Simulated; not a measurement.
Input:

Input:
```yaml
crystal:
  lattice:
    - [4.8547154457, 0.0, 0.0]
    - [0.0, 4.8547154457, 0.0]
    - [0.0, 0.0, 4.8547154457]
  atoms:
    - { symbol: Y, position: [0.5, 0.0, 0.5] }
    - { symbol: Y, position: [0.0, 0.5, 0.5] }
    - { symbol: Y, position: [0.5, 0.5, 0.0] }
    - { symbol: Ga, position: [0.0, 0.0, 0.0] }
    - { symbol: C, position: [0.5, 0.5, 0.5] }
kpoints:
  mp_grid: { grid: [9, 9, 9] }
  band_path:
    path:
      - [[0.0, 0.0, 0.0], [0.0, 0.5, 0.0], [0.5, 0.5, 0.0], [0.0, 0.0, 0.0], [0.5, 0.5, 0.5], [0.0, 0.5, 0.0]]  # Γ-X-M-Γ-R-X
      - [[0.5, 0.5, 0.5], [0.5, 0.5, 0.0]]  # R-M
    npoints: 18
hamiltonian:
  xc: r2scan
  pseudopotentials: { kind: paw }
scf:
  n_extra_bands: 10
  convergence: { dr2_threshold: 0.0000000001 }
  occupations: { method: gaussian, width: 0.05 }
checkpoint: { write: metal.run }
output:
  forces: true
  stress: true
  eigenvalues: true
  cutoff_correction: 700 eV
  dos:
    e_range: [-15.0, 12.0]
    de: 0.05
    nscf_kmesh: { grid: [13, 13, 13] }
    projected: { site_lists: { cell: [C, Ga, Y] } }
```

Output (shortened):

```
Pseudopotential: Y, paw, valence charge 11
Pseudopotential: Ga, paw, valence charge 13
Pseudopotential: C, paw, valence charge 4
Functional definition: r2SCAN
Crystal: 5 atoms, lattice volume = 114.417 Å³
Basis set: ecut = 500 eV, 2945 PW (Γ), exchange–correlation on 144×144×144 points (64 copies of the dense FFT grid, shifted against one another)
Bands: 35, of which v1, the nominal top of the filled ones, is band 25 counted from 1 (24 counted from 0)
Symmetry: 48 space group operations
Space group: Pm-3m (ITA 221), of the structure as read, at distance tolerance 4.9e-5 Å
k-points: 35 of 729
SCF iter   1: F=—  HF=-15624.130073 eV  |F-HF|=—  |Δ(HF+E_count)|=         —  Δρ=9.09e-3  dr2=2.36e-1  dr2_τ=1.12e-1  ethr=1.77e-3  ⟨swp⟩=5.8  Hψ=4746  notcnv=0  defer=4
preconditioner: auto → Resta (q_TF=auto, 2.377 Å⁻¹)
SCF iter   2: F=—  HF=-15624.202532 eV  |F-HF|=—  |Δ(HF+E_count)|=   7.25e-2  Δρ=4.26e-3  dr2=3.93e-2  dr2_τ=1.29e-3  ethr=4.71e-4  ⟨swp⟩=2.1  Hψ=2200  notcnv=0  defer=118
preconditioner: auto → Kerker (q_TF=auto, 2.377 Å⁻¹)
SCF iter   3: F=—  HF=-15624.195803 eV  |F-HF|=—  |Δ(HF+E_count)|=   6.73e-3  Δρ=2.34e-3  dr2=7.90e-3  dr2_τ=2.86e-4  ethr=7.86e-5  ⟨swp⟩=2.0  Hψ=1786  notcnv=0  defer=118
SCF iter   4: F=—  HF=-15624.194080 eV  |F-HF|=—  |Δ(HF+E_count)|=   1.72e-3  Δρ=8.72e-4  dr2=9.35e-4  dr2_τ=3.41e-5  ethr=1.58e-5  ⟨swp⟩=2.0  Hψ=1728  notcnv=0  defer=118
SCF iter   5: F=—  HF=-15624.194166 eV  |F-HF|=—  |Δ(HF+E_count)|=   8.66e-5  Δρ=3.59e-4  dr2=2.01e-4  dr2_τ=1.15e-5  ethr=1.87e-6  ⟨swp⟩=2.0  Hψ=1358  notcnv=0  defer=118
SCF iter   6: F=—  HF=-15624.194168 eV  |F-HF|=—  |Δ(HF+E_count)|=   1.47e-6  Δρ=1.24e-4  dr2=2.96e-5  dr2_τ=3.55e-6  ethr=4.01e-7  ⟨swp⟩=2.0  Hψ=1381  notcnv=0  defer=118
SCF iter   7: F=—  HF=-15624.194163 eV  |F-HF|=—  |Δ(HF+E_count)|=   4.99e-6  Δρ=3.29e-5  dr2=2.83e-6  dr2_τ=3.69e-8  ethr=5.91e-8  ⟨swp⟩=2.0  Hψ=1476  notcnv=0  defer=118
SCF iter   8: F=—  HF=-15624.194165 eV  |F-HF|=—  |Δ(HF+E_count)|=   2.20e-6  Δρ=7.73e-6  dr2=1.30e-7  dr2_τ=1.21e-9  ethr=5.65e-9  ⟨swp⟩=2.0  Hψ=1598  notcnv=0  defer=118
SCF iter  11: F=-15624.194165 eV  HF=-15624.194165 eV  |F-HF|=5.46e-12  |Δ(HF+E_count)|=  2.82e-10  Δρ=1.82e-7  dr2=3.44e-11  dr2_τ=9.43e-13  ethr=1.00e-12  ⟨swp⟩=9.4  Hψ=4938  notcnv=0
SCF 1 converged in 11 iterations: F = -15624.194165 eV  dr2 = 3.44e-11
NSCF: frozen V_eff on 110 k-points
NSCF: frozen V_eff on 84 k-points
SCF converged after 11 iterations
Free energy (F): -15624.194165 eV
Harris-Foulkes:  -15624.194165 eV  (|F-HF|=5.46e-12)
Internal energy: -15624.193559 eV  (E = F + TS)
E sigma→0 (E₀):  -15624.193862 eV
Entropy (-TS):   -0.000606 eV (-0.121 meV/atom)
Estimated correction to a cutoff of 700 eV: -0.008387 eV
Fermi energy:    9.903887 eV
--- Per-component energies (eV) ---
  E_band       = -371.664421
  E_kinetic    = 1118.610160
  E_local      = -3762.722447  (includes V_loc(G=0)·N_el)
  E_nonlocal   = 599.555089
  E_hartree    = 1499.923022
  E_xc         = -615.256472
  E_vxc        = -792.655291  (∫ρ·V_xc dr)
  E_paw        = -10627.560033  (= ΣΔE_a)
  E_vpaw       = -577.085768  (= ΣTr[D̂ρ^β])
  E_aug_tail   = -0.000030  (compensation charges beyond the density's cutoff)
  E_vtau       = 42.788004  (kinetic-family band-sum trace: ∫τ·v_τ [+ j·A + Jᵃ·Aᵃ] dr)
  E_ewald      = -3835.603145
  E_core_change = -1.139704  (= ΣΔE_core)
  E_smearing   = -0.000606  (= −TS)
  E_closure    =  0.000000  (closes the sum)
  Σ components = -15624.194165   (vs F -15624.194165, Δ=0.00e0)
  [band-id]    e_kinetic+e_local+e_nonlocal+2·e_hartree+e_vxc+e_vpaw+e_augmentation_tail+e_vtau = -371.664238   (vs E_band -371.664421, Δ=1.84e-4)
--- Forces (eV/Å), atoms counted from 1 ---
  atom   1  Y      0.00000000     0.00000000     0.00000000
  atom   2  Y      0.00000000     0.00000000     0.00000000
  atom   3  Y      0.00000000     0.00000000     0.00000000
  atom   4  Ga     0.00000000     0.00000000     0.00000000
  atom   5  C      0.00000000     0.00000000     0.00000000
  max |Σ_I F_I| component: 0.0 eV/Å
--- Stress (GPa, compression-positive) ---
        0.000002       0.000000       0.000000
        0.000000       0.000002       0.000000
        0.000000       0.000000       0.000002
  P = ⅓ Tr σ = 0.0000 GPa (0.000 kbar)
--- Band table (eV; the first three rows and the last of 35) ---
  k-point 0: bands = ["-33.8400", "-33.7187", "-33.7187", "-13.4702", "-13.4702", "-13.4702", "-13.1409", "-13.1409", "-13.1409", "-12.8506", "-12.8506", "-12.8506", "-4.1623", "-4.1623", "-4.1623", "-4.1593", "-4.1593", "-0.7114", "3.4558", "9.4455", …
  k-point 1: bands = ["-33.8367", "-33.7219", "-33.7186", "-13.4600", "-13.4600", "-13.4569", "-13.1443", "-13.1443", "-13.1425", "-12.8733", "-12.8582", "-12.8582", "-4.1623", "-4.1618", "-4.1618", "-4.1589", "-4.1586", "-0.6332", "3.5257", "8.9039", …
  k-point 2: bands = ["-33.8276", "-33.7310", "-33.7185", "-13.4316", "-13.4316", "-13.4176", "-13.1553", "-13.1553", "-13.1467", "-12.9362", "-12.8776", "-12.8776", "-4.1621", "-4.1606", "-4.1606", "-4.1579", "-4.1569", "-0.4245", "3.7179", "8.1703", …
  k-point 34: bands = ["-33.7607", "-33.7570", "-33.7570", "-13.7616", "-13.4446", "-13.4421", "-13.4421", "-12.9667", "-12.9667", "-12.9637", "-12.7714", "-12.7714", "-4.1633", "-4.1633", "-4.1633", "-4.1511", "-4.1511", "1.5015", "4.4384", "6.3885", …
```

Cost: about 55 core-seconds (a rough figure) on shared cores.

The workflow started from a Materials Project entry (that database holds measured and hypothetical structures alike); the Crystallography Open Database copy checked does not list it. Its standing as an ambient phase is unchecked. The cell was relaxed with r²SCAN under the symmetry of its start; whether a distortion lowers the energy is not shown. The run is not spin-polarised. Scalar-relativistic: spin–orbit coupling is off unless named, which matters more the heavier the elements.

Potentials: the later of the program's two PAW sets.

The program is a plane-wave DFT code.
